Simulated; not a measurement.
In3GaAs2 and its competing phases

Theory: DFT PBE, scalar-relativistic, plane waves, PAW. All cells share a 420 eV cutoff and Γ-centred k meshes spaced at most about 0.3 Å⁻¹ (about 0.25 or finer for metals, 2π included). No spin polarisation.

Formation energies are uncorrected and refer to the elements' standard structures at the same level.

Temperature and zero-point effects are left out. The reference form of As is held partly by dispersion forces, which this level lacks.

The competitors are the elements and 9 reference phases of this chemical system (from databases or known types, among them Ga3As, GaAs, In2GaAs3, In3As, In3Ga, InAs, InGa, InGa3), relaxed at the same level; other known phases may be missing.

The candidate was reached from: random cell.

```yaml
crystal:
  lattice:
    - [4.41274, 0.00000, 0.00000]
    - [0.00000, 4.41274, 0.00000]
    - [0.00000, 0.00000, 8.93645]
  atoms:
    - { symbol: In, position: [0.50000, 0.50000, 0.98815] }
    - { symbol: In, position: [0.50000, 0.00000, 0.47303] }
    - { symbol: In, position: [0.00000, 0.50000, 0.47303] }
    - { symbol: Ga, position: [0.00000, 0.00000, 0.27921] }
    - { symbol: As, position: [0.00000, 0.00000, 0.01158] }
    - { symbol: As, position: [0.50000, 0.50000, 0.66773] }
```

Question: Into what would it decompose?

Answer: Its formation energy is 0.077 eV/atom. The lowest competing mixture at this composition is this:

```json
{"phase": "In", "space group": "-", "source": "element", "share of atoms": "0.3333", "ΔE_f (eV/atom)": "-0.0017"}
{"phase": "GaAs", "space group": "F-43m (No. 216)", "source": "COD", "share of atoms": "0.3333", "ΔE_f (eV/atom)": "-0.352"}
{"phase": "InAs", "space group": "F-43m (No. 216)", "source": "COD", "share of atoms": "0.3333", "ΔE_f (eV/atom)": "-0.244"}
```

The lowest database cell of In (-0.0017) lies slightly below the reference, hence the non-zero entry.

The mixture lies at -0.199 eV/atom, and the candidate lies 0.28 eV/atom above it. The candidate matches no cell in the subsets of the Crystallography Open Database and the Materials Project at hand. A phase this far over the hull is unlikely to be made.
